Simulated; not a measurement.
TlBr (CsCl type, Pm-3m), a = b = c = 3.9912 Å, α = β = γ = 90.00°.

Relaxed with r²SCAN+D4.

### Question
Give the optical modes at the zone centre with their infrared and Raman activity from DFPT, r²SCAN+D4 (plane waves, PAW).

### Answer
Transverse frequencies, without the LO–TO term; a row sums one degenerate level.

```tsv
ω (cm⁻¹)	degeneracy	IR ((D/Å)²/amu)	Raman (Å⁴/amu)	activity	symmetry
35	3	5.24	0	IR	T1u
```

### Question
How high does the top mode go among those that the LO–TO term moves?

### Answer
109 cm⁻¹ for q along x.

Symmetry was held in the r²SCAN+D4 relaxation; phonons on a q-mesh show no instability. Spin–orbit coupling is left out wherever it is not named.

Potentials: the later of the program's two PAW sets.
